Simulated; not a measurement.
ZnGaNO in space group P3m1 (No. 156; Ga on 1b, N on 1b, Zn on 1c, O on 1c), PBEsol (plane waves, PAW), all energies at zero smearing, with the estimated change up to a 700 eV cutoff added, with one set of potentials and settings (totals compare only within such a set). Cell of 4 atoms (1 Ga, 1 N, 1 Zn, 1 O): -7963.979 eV.

```json
[
 {"element": "Ga", "reference phase": "Cmce, 4 atoms in the cell", "E (eV/atom)": "-3743.2031"},
 {"element": "N", "reference phase": "P2_13, 8 atoms in the cell", "E (eV/atom)": "-378.4882"},
 {"element": "Zn", "reference phase": "P6_3/mmc, 2 atoms in the cell", "E (eV/atom)": "-3280.9077"},
 {"element": "O", "reference phase": "C2/m, 4 atoms in the cell, spin-polarised", "E (eV/atom)": "-558.3554"}
]
```

Formation energy per atom, worked out: (-7963.979 − 1×(-3743.2031) − 1×(-378.4882) − 1×(-3280.9077) − 1×(-558.3554))/4 = -0.756 eV/atom (-73 kJ per mol of atoms), at 0 K, without zero-point energy or fitted corrections.

The start of the workflow was typed in or built on a structure type; the Crystallography Open Database copy checked does not list it. Its standing as an ambient phase is unchecked. Symmetry was held in the PBEsol relaxation; whether a distortion lowers the energy is not shown. The references are the lowest solids computed at this level, not always the standard phases (solids in place of the gases).

Potentials: the later of the program's two PAW sets.
